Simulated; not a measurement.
VSe2 (CdI2 type, P-3m1) is relaxed with the unnamed program at the PBEsol level (PAW). What lattice parameters of the conventional cell result?

a = 3.276 Å, c = 6.138 Å.

Give the free coordinates with the occupied sites.

In one choice of origin and axes:

| atom | site | symmetry | x | y | z |
|---|---|---|---|---|---|
| V | 1a | -3m. | 0.0000 | 0.0000 | 0.0000 |
| Se | 2d | 3m. | 0.3333 | 0.6667 | 0.2556 |

Is it a metal or does it have a gap at this level?

No gap at this level.

The first step of the workflow began from a Materials Project structure, measured or hypothetical; the Crystallography Open Database files this formula in space group No. 164, but the cells were not matched. Whether it is the stable phase at ambient conditions was not checked. The PBEsol relaxation kept the symmetry of its start; of distortions, only those at the zone centre were tested. The workflow began spin-polarised and lost its moments. The cell computed holds one magnetic atom, so no antiferromagnetic order was within reach. A crystal of weakly bound layers computed without a dispersion correction: the cell and the soft elastic constants depend strongly on that. Spin–orbit coupling is left out wherever it is not named.

Potentials: the later of the program's two PAW sets.
